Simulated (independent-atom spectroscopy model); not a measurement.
EuCo₂P₂: calculated X-ray and electron spectroscopy data

Density 7.09 g/cm³ (from a DFT-relaxed cell); formula mass 332 g/mol; mass fractions Eu 45.8 %, Co 35.5 %, P 18.7 %.

**Photoelectron survey.** Peak areas are calculated for a homogeneous solid (computed cross sections, dipole angular factors, TPP-2M paths, tabulated binding energies of the elements, no chemical shifts). The TPP-2M gap parameter is set to 0, which shortens the paths if the solid is an insulator. The tabulated P 2p energy lies about 5 eV above that of elemental phosphorus, near the values of phosphates. At this photon energy non-dipole terms are ignored and TPP-2M is extrapolated. Listed are full shells bound by more than 14 eV, with kinetic energy above 150 eV and area above 1 % of the strongest (a doublet is listed only if both partners pass the cuts on binding and kinetic energy, and then whole if its stronger partner passes 1 %); Auger lines and the 2s levels of N, O and F are left out, and shallow levels are bands in real solids.

Conditions: photon energy 5414.7 eV, 54.7° between source and analyser.

```
binding energy (eV)  assignment  relative intensity
               22.0       Eu 5p                 5.6
               32.0       Eu 5s                 2.4
               58.9    Co 3p3/2                 6.0
               59.9    Co 3p1/2                 3.2
              101.0       Co 3s                 9.9
              127.7    Eu 4d5/2                15.6
              133.0    Eu 4d3/2                11.4
              135.3     P 2p3/2                 1.8
              136.2     P 2p1/2                0.91
              189.3        P 2s                 9.1
              257.0    Eu 4p3/2                25.5
              284.0    Eu 4p1/2                14.2
              360.0       Eu 4s                13.3
              778.1    Co 2p3/2                42.8
              793.2    Co 2p1/2                22.8
              925.1       Co 2s                59.5
             1127.5    Eu 3d5/2                73.7
             1158.6    Eu 3d3/2                53.4
             1481.0    Eu 3p3/2                96.3
             1614.0    Eu 3p1/2                51.3
             1800.0       Eu 3s                40.4
             2145.5        P 1s               100.0
```

**Electron-excited X-ray lines.** Calculated thin-foil intensities (RBEB ionisation, xraylib yields and rates) for an ideal detector. Only a fixed set of main lines is modelled (Kα, Kβ; from Sc Lℓ, Lη, Lα, Lβ1-4,6,15, Lγ1-3; from Gd Mα and Mβ, which are rough), and Siegbahn partners within 80 eV are merged at their weighted mean. Lines under 0.5 % are left out.

Conditions: 100 keV beam, spectrum up to 10 keV.

| energy (keV) | assignment | relative intensity |
| --- | --- | --- |
| 0.678 | Co Lℓ | 8.3 |
| 0.693 | Co Lη | 2.2 |
| 0.776 | Co Lα1,2 | 94.4 |
| 0.791 | Co Lβ1 | 27.0 |
| 0.866 | Co Lβ3,4 | 5.2 |
| 2.010 | P Kα1,2 | 98.9 |
| 2.136 | P Kβ1,3 | 4.4 |
| 5.177 | Eu Lℓ | 2.0 |
| 5.817 | Eu Lη | 0.57 |
| 5.843 | Eu Lα1,2 | 48.1 |
| 6.438 | Eu Lβ4 | 3.2 |
| 6.457 | Eu Lβ1 | 21.2 |
| 6.571 | Eu Lβ3 | 4.6 |
| 6.844 | Eu Lβ2,15 | 8.1 |
| 6.925 | Co Kα1,2 | 100.0 |
| 7.484 | Eu Lγ1 | 3.7 |
| 7.649 | Co Kβ1,3 | 13.5 |
| 7.784 | Eu Lγ2,3 | 1.9 |

**Electron mean free paths.** Calculated: TPP-2M for λ, Dirac partial waves of free atoms for elastic scattering, and the effective attenuation length L = λ(1 − 0.738 ω), ω being the single-scattering albedo. The TPP-2M gap parameter is set to 0, which shortens the paths if the solid is an insulator. Both formulas are extrapolated above 2 keV.

TPP-2M valence count per formula unit: 36; free-electron plasmon energy 25.3 eV.

| energy (eV) | inelastic λ (nm) | elastic (nm) | transport (nm) | albedo | attenuation length (nm) |
| --- | --- | --- | --- | --- | --- |
| 200 | 0.611 | 0.345 | 1.06 | 0.365 | 0.446 |
| 201 | 0.612 | 0.346 | 1.07 | 0.364 | 0.448 |
| 226 | 0.650 | 0.367 | 1.17 | 0.358 | 0.479 |
| 500 | 1.06 | 0.554 | 2.27 | 0.319 | 0.812 |
| 700 | 1.34 | 0.666 | 3.25 | 0.293 | 1.05 |
| 1000 | 1.75 | 0.815 | 4.92 | 0.262 | 1.41 |
| 5000 | 6.27 | 2.22 | 44.8 | 0.123 | 5.70 |
| 10000 | 11.2 | 3.59 | 129 | 0.080 | 10.5 |

**Photon attenuation.** Calculated by the mixture rule from the Elam, Ravel and Sieber tables (narrow beam).

```
hν (keV)  μ/ρ (cm²/g)  half-value layer (mm)  photo (%)  coherent (%)  incoherent (%)
      10        193.4                0.00506       98.8           1.1             0.0
      15        65.97                 0.0148       97.7           2.1             0.1
      20        30.38                 0.0322       96.4           3.2             0.3
    43.5        3.710                  0.264       88.0           8.7             3.3
      50        9.329                  0.105       95.9           2.8             1.3
    80.4        2.735                  0.357       91.1           4.4             4.5
   122.1       0.9570                   1.02       81.8           6.0            12.2
     150       0.5915                   1.65       74.3           6.7            19.0
     477       0.1016                   9.63       18.9           4.4            76.7
```
